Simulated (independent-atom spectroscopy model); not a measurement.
# Cs₂KNdCl₆: ion backscattering

Material: Cs₂KNdCl₆, density 2.865 g/cm³ (from a DFT-relaxed cell). Simulated ion backscattering from a thin film (Rutherford cross sections with L'Ecuyer screening, mean atomic weights, no energy loss or resonances); ideal resolution, and atoms about as light as the ion give no peak.

Conditions: 2 MeV ⁴He ions, scattering angle 160°.

| energy (keV) | assignment | relative intensity | kinematic factor | cross section (b/sr) |
| --- | --- | --- | --- | --- |
| 1288 | Cl | 28.3 | 0.6441 | 0.388 |
| 1343 | K | 5.9 | 0.6713 | 0.486 |
| 1779 | Cs | 100.0 | 0.8897 | 4.12 |
| 1796 | Nd | 59.4 | 0.8979 | 4.89 |

Q: How do the shares of the listed intensity compare with the atomic fractions?

A: Cs: 51.7 % of the intensity, 20.0 % of the atoms; Nd: 30.7 % of the intensity, 10.0 % of the atoms; Cl: 14.6 % of the intensity, 60.0 % of the atoms; K: 3.1 % of the intensity, 10.0 % of the atoms. The Rutherford cross section grows roughly as Z².
